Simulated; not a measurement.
**Fe started on a Sr site in cubic perovskite SrTiO3, 40 atoms, charge −1**

Theory: DFT, PBEsol, PAW, plane waves.

Command:

```sh
dft run in.yaml --threads 2 --pin off --max-ram 30400MiB --runs-dir r --events-out ev --progress --plain --backend cuda --devices 0, --max-vram 18GiB
```

The input less its lattice and atoms (starting moments on atoms near the defect: 1 μB in all):

```yaml
crystal:
  symmetry: { detect: false }
kpoints:
  mp_grid: { grid: [1, 1, 1], shift: [0.25, 0.25, 0.25] }
hamiltonian:
  xc: pbesol
total_charge: -1
magnetization:
  spin_polarized: true
scf:
  occupations: { method: fermi_dirac, width: 0.01 }
relax:
  f_tol: 0.03
  max_steps: 80
  escape_saddle: false
  adjacent_minimum: "off"
output:
  forces: true
  eigenvalues: true
  populations: true
  charged_corrections: { epsilon: 300 }
```

Start:

```xyz
40
Lattice="7.7828 0.0000 0.0000 0.0000 7.7828 0.0000 0.0000 0.0000 7.7828" Properties=species:S:1:pos:R:3 pbc="T T T"
Sr    0.0266    0.0288    7.7737
Sr    7.7767    0.0411    3.8793
Sr    7.7793    3.9022    7.7774
Sr    7.7597    3.8884    3.8688
Sr    3.8921    7.7501    0.0040
Sr    3.9276    7.7708    3.8896
Sr    3.8848    3.9187    0.0430
Fe    3.8791    3.8727    3.8841
Ti    1.9337    1.9655    1.9505
Ti    1.9206    1.9334    5.8424
Ti    1.9535    5.8073    1.9719
Ti    1.9578    5.8577    5.8307
Ti    5.8155    1.9422    1.9349
Ti    5.8640    1.9109    5.8286
Ti    5.8640    5.8285    1.9233
Ti    5.8570    5.8556    5.8318
O     1.9429    1.9569    0.0251
O     1.9470    1.9221    3.8571
O     1.9675    5.8450    0.0189
O     1.9181    5.8256    3.9292
O     5.8201    1.9759    0.0579
O     5.8052    1.9483    3.8791
O     5.8669    5.8499    0.0242
O     5.8371    5.8379    3.9012
O     0.0015    1.9136    1.9316
O     0.0294    1.9533    5.8409
O     0.0196    5.8413    1.9524
O     0.0172    5.8235    5.8246
O     3.8909    1.9654    1.9178
O     3.8760    1.9432    5.8734
O     3.8849    5.8183    1.9464
O     3.8626    5.8484    5.8672
O     1.9716    0.0043    1.9457
O     1.9462    7.7631    5.8311
O     1.9283    3.8794    1.9645
O     1.9352    3.8565    5.8449
O     5.8487    0.0068    1.9524
O     5.8042    7.7822    5.8786
O     5.8103    3.8845    1.9341
O     5.8548    3.9092    5.8522
```

Steps:

```
 step  energy less the first (eV)  largest force component (eV/Å)
start                       0.000                           1.590
    1                      -0.076                           0.957
    2                      -0.348                           0.357
    3                      -0.412                           0.439
    4                      -0.603                           1.071
    5                      -0.876                           1.277
    6                      -1.147                           0.989
    7                      -1.382                           0.798
    8                      -1.578                           0.399
    9                      -1.722                           0.143
   10                      -1.794                           0.163
   11                      -1.879                           0.130
   12                      -1.884                           0.226
   13                      -1.900                           0.096
   14                      -1.902                           0.046
   15                      -1.903                           0.041
   16                      -1.903                           0.029
```

A structure on the way, about -1.58 eV from the start:

```xyz
40
Lattice="7.7828 0.0000 0.0000 0.0000 7.7828 0.0000 0.0000 0.0000 7.7828" Properties=species:S:1:pos:R:3 pbc="T T T"
Sr    7.7797    0.0046    7.7720
Sr    7.7814    7.7811    3.9017
Sr    0.0004    3.9363    0.0027
Sr    7.7783    3.9365    3.8875
Sr    3.8984    0.0004    7.7824
Sr    3.8987    7.6741    3.8993
Sr    3.8948    3.9457    7.7707
Fe    3.8780    2.8602    3.8470
Ti    1.9425    1.9805    1.9539
Ti    1.9441    1.9988    5.8561
Ti    1.9708    5.8405    1.9687
Ti    1.9677    5.8510    5.8234
Ti    5.8433    1.9834    1.9355
Ti    5.8358    1.9843    5.8342
Ti    5.8236    5.8411    1.9536
Ti    5.8247    5.8299    5.8083
O     1.9441    1.9645    0.0080
O     1.9903    1.9743    3.9075
O     1.9260    5.8635    0.0110
O     1.9026    5.8999    3.9034
O     5.8533    1.9592    0.0056
O     5.7904    2.0018    3.9031
O     5.8424    5.8723    0.0069
O     5.8676    5.8849    3.9010
O     0.0055    1.9636    1.9933
O     7.7794    1.9533    5.8137
O     7.7811    5.8787    1.9573
O     7.7730    5.8614    5.8388
O     3.8989    1.9791    1.9455
O     3.8929    1.9939    5.8375
O     3.8953    5.8991    1.8939
O     3.8864    5.8757    5.8964
O     1.9671    0.0341    1.9664
O     1.9512    0.0251    5.8487
O     1.9176    3.9178    1.9330
O     1.8952    3.9144    5.8899
O     5.8292    0.0351    1.9705
O     5.8165    0.0306    5.8299
O     5.8864    3.9181    1.9141
O     5.8722    3.9146    5.8947
```

End:

```xyz
40
Lattice="7.7828 0.0000 0.0000 0.0000 7.7828 0.0000 0.0000 0.0000 7.7828" Properties=species:S:1:pos:R:3 pbc="T T T"
Sr    7.7579    7.7782    7.7570
Sr    7.7672    7.7571    3.8825
Sr    7.7570    3.8624    7.7537
Sr    7.7697    3.9070    3.8577
Sr    3.8783    7.7619    7.7743
Sr    3.8805    7.4132    3.8865
Sr    3.8591    3.9097    7.7718
Fe    3.9148    2.6148    3.9213
Ti    1.9283    1.9268    1.9315
Ti    1.9339    1.9353    5.8233
Ti    1.8988    5.7973    1.9023
Ti    1.9099    5.7840    5.7991
Ti    5.8197    1.9339    1.9379
Ti    5.8270    1.9324    5.8304
Ti    5.7956    5.7849    1.9119
Ti    5.7970    5.7748    5.8013
O     1.9408    1.8439    0.0129
O     1.9225    2.2133    3.8929
O     1.9546    6.0721    0.0214
O     1.8905    5.7955    3.9132
O     5.8546    1.9096    0.0180
O     5.8889    2.1423    3.9060
O     5.8687    6.0010    0.0237
O     5.9229    5.8504    3.9155
O     0.0077    1.8421    1.9631
O     0.0121    1.9359    5.8450
O     0.0162    6.0754    1.9560
O     0.0177    5.9726    5.8807
O     3.8884    2.2115    1.9156
O     3.9007    2.1102    5.9057
O     3.9080    5.7939    1.8989
O     3.9091    5.8708    5.9263
O     2.1232    0.0788    2.1258
O     2.0409    0.0742    5.6920
O     1.7583    3.9606    1.7663
O     1.8621    3.9521    6.0607
O     5.6854    0.0760    2.0722
O     5.7785    0.0690    5.7587
O     6.0558    3.9539    1.8433
O     5.9585    3.9499    5.9937
```

Self-consistency was reached.

Time: 69 s of wall time on one NVIDIA H100 with 2 processor threads, on a host shared with other runs; peak host memory 1.3 GiB.

(1) How much energy did the relaxation gain, and which atom moved most?

The moment started at 1 μB and ended at 3.0 μB; no other spin state is shown. The one k point has no symmetry partners, which can distort the end along one axis.

Answers

(1) 1.90 eV in 16 steps, from a start with small random displacements (the gain also holds any tilting of the ideal host); atom 8 (Fe) moved 1.26 Å, the median atom 0.10 Å (drift of the whole cell removed).
